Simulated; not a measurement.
A starting guess for CaO:

```yaml
crystal:
  lattice:
    - [0.00000, 2.40870, 2.40870]
    - [2.40870, 0.00000, 2.40870]
    - [2.40870, 2.40870, 0.00000]
  atoms:
    - { symbol: Ca, position: [0.00000, 0.00000, 0.00000] }
    - { symbol: O, position: [0.50000, 0.50000, 0.50000] }
```

Q: What pressure does PBE (plane waves, PAW) find here?

A: 0.9 GPa.

Q: Cell and atoms are relaxed under the start's symmetry. What changes?

A: The volume grows by 0.8 % and the energy changes by 0 meV/atom; space group Fm-3m. Structure at the end of this relaxation, on a 9×9×9 k-mesh:
```yaml
crystal:
  lattice:
    - [0.00000, 2.41513, 2.41513]
    - [2.41513, 0.00000, 2.41513]
    - [2.41513, 2.41513, 0.00000]
  atoms:
    - { symbol: Ca, position: [0.00000, 0.00000, 0.00000] }
    - { symbol: O, position: [0.50000, 0.50000, 0.50000] }
```

The cell was relaxed with PBE under the symmetry of its start.

Potentials: the later of the program's two PAW sets.
